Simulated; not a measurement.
Input:

O:
```
O
1.0
    3.23551     1.89987     0.00000
   -3.23551     1.89987     0.00000
   -2.89990     0.00000     4.14831
O
2
Cartesian
 -3.51129   1.89987   0.53856
  0.61139   1.89987   3.60974
```
The run started spin-polarised and ended ferromagnetic.

This is the PBEsol-relaxed structure.

**Question.** All from PBEsol (plane waves, PAW), unless another level is named. Estimate the smallest direct gap on the standard path.

**Answer.** 1.96 eV.

**Question.** Give the band gap.

**Answer.** 1.84 eV (indirect).

Space group C2/m (α-O2). The cell was relaxed with PBEsol under the symmetry of its start. Magnetic state: ferromagnetic, chosen from 5 collinear starts compared on coarse meshes (ties went to the first, and starts can fall back to one state), not a proven ground state: one antiferromagnetic start ended marginally lower, which counted as a tie. Textbook magnetic order: antiferromagnetic. The substance is a gas or liquid at ambient conditions; this is its low-temperature solid. No Hubbard U is applied. A crystal of weakly bound molecules computed without a dispersion correction: the cell and the soft elastic constants depend strongly on that.

Potentials: the later of the program's two PAW sets.
